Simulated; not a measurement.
Mo$_{2}$N:
Space group I4₁/amd, origin choice 1 (No. 141); a = 4.191 Å, b = 4.191 Å, c = 7.907 Å, α = 90.00°, β = 90.00°, γ = 90.00°

```csv
atom,site,symmetry,x,y,z
Mo,8e,2mm.,0.0000,0.0000,0.2392
N,4b,-4m2,0.0000,0.0000,0.5000
```
(The calculation used a cell of 6 atoms; values per cell refer to that cell.)

Relaxed at zero pressure with LDA in a plane-wave PAW code.

The volume is raised by 3 % and shape and atoms relax at that volume. What pressure results, and how do the axes share the change?

-9.1 GPa; a 0.8 %, b 0.8 %, c 1.4 %; the energy rises by 10 meV/atom.

Give the new structure.


Space group I4₁/amd, origin choice 1 (No. 141); a = b = 4.2238 Å, c = 8.0183 Å, α = β = γ = 90.00°

```json
[
 {"atom": "Mo", "site": "8e", "symmetry": "2mm.", "x": "0.0000", "y": "0.0000", "z": "0.2410"},
 {"atom": "N", "site": "4b", "symmetry": "-4m2", "x": "0.0000", "y": "0.0000", "z": "0.5000"}
]
```

The phase is kept; no other phase was compared at this pressure.

Space group I4_1/amd (anti-anatase). The first step of the workflow began from a Materials Project structure, measured or hypothetical; the Crystallography Open Database files this formula in space group No. 141, but the cells were not matched. Whether it is the stable phase at ambient conditions was not checked. Symmetry was held in the LDA relaxation; phonons show weakly imaginary modes. The run is not spin-polarised.

Potentials: the earlier of the program's two PAW sets. The files were generated under PBE; for other functionals the program regenerates the frozen cores, and for LDA and PBEsol the local potential too.
